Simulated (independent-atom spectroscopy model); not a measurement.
# X-ray reflectivity of Bi₂Se₃ / ZnO / WSe₂ / InSb / SrTiO₃

Simulated: specular X-ray reflectivity by Parratt recursion with Névot-Croce roughness and Henke factors; no beam divergence or background; θ is the grazing angle of incidence, not 2θ. Photon energy 17479.3 eV; layers from the top.

```csv
layer,density (g/cm³),thickness (nm),roughness of its top (nm)
Bi₂Se₃,6.2,33.4,0.53
ZnO,4.94,3.47,0.5
WSe₂,8.9,6.13,0.96
InSb,5.02,9.58,0.75
SrTiO₃,5.12,substrate,0.51
```

(θ (°), log₁₀ R): (0.060, -0.04), (0.070, -0.05), (0.080, -0.06), (0.090, -0.07), (0.100, -0.09), (0.110, -0.10), (0.120, -0.13), (0.130, -0.17), (0.140, -0.24), (0.150, -0.46), (0.160, -0.65), (0.170, -1.03), (0.180, -1.17), (0.190, -0.93), (0.200, -1.57), (0.210, -1.82), (0.220, -1.23), (0.230, -1.41), (0.240, -2.50), (0.250, -2.08), (0.260, -1.62), (0.270, -1.75), (0.280, -2.48), (0.290, -2.81), (0.300, -2.10), (0.310, -2.08), (0.320, -2.53), (0.330, -3.06), (0.340, -2.62), (0.350, -2.58), (0.360, -2.85), (0.370, -2.90), (0.380, -2.77), (0.390, -2.94), (0.400, -3.35), (0.410, -3.15), (0.420, -2.89), (0.430, -2.95), (0.440, -3.36), (0.450, -3.78), (0.460, -3.31), (0.470, -3.08), (0.480, -3.19), (0.490, -3.69), (0.500, -4.07), (0.510, -3.42), (0.520, -3.26), (0.530, -3.50), (0.540, -4.30), (0.550, -3.93)

The reflectivity stays below one half from 0.15° on. Away from its ends the grid shows 10 minima deeper than 0.02 in log₁₀ R, and log₁₀ R is -3.9 at 0.55°. Above the critical angle this step would barely resolve the fastest fringes.
